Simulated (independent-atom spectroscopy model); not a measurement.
Calculated thin-foil intensities (RBEB ionisation, xraylib yields and rates) for an ideal detector. Only a fixed set of main lines is modelled (Kα, Kβ; from Sc Lℓ, Lη, Lα, Lβ1-4,6,15, Lγ1-3; from Gd Mα and Mβ, which are rough), and Siegbahn partners within 80 eV are merged at their weighted mean. Lines under 0.5 % are left out. Conditions: 80 keV beam, spectrum up to 40 keV.

Q: Every element of the compound shows at least one peak. Which elements are present, and in what ratio?

```tsv
energy (keV)	relative intensity
0.678	2.0
0.693	0.54
0.776	23.2
0.791	6.6
0.866	1.3
1.487	100.0
1.554	1.3
5.843	11.2
6.438	0.73
6.457	4.9
6.571	1.1
6.844	1.9
6.925	23.2
7.484	0.85
7.649	3.1
```

In this model the signal per atom, relative to the largest, is 1.00 for the peak at 6.925, 0.956 for the peak at 1.487, 0.965 for the peak at 5.843.

A: EuAl₉Co₂. Assignments: 0.678 Co Lℓ, 0.693 Co Lη, 0.776 Co Lα1,2, 0.791 Co Lβ1, 0.866 Co Lβ3,4, 1.487 Al Kα1,2, 1.554 Al Kβ1,3, 5.843 Eu Lα1,2, 6.438 Eu Lβ4, 6.457 Eu Lβ1, 6.571 Eu Lβ3, 6.844 Eu Lβ2,15, 6.925 Co Kα1,2, 7.484 Eu Lγ1, 7.649 Co Kβ1,3. Intensity over signal per atom gives Co 23.2/1.00 ≈ 23, Al 100.0/0.956 ≈ 100, Eu 11.2/0.965 ≈ 12, in the ratio 2 : 9 : 1.
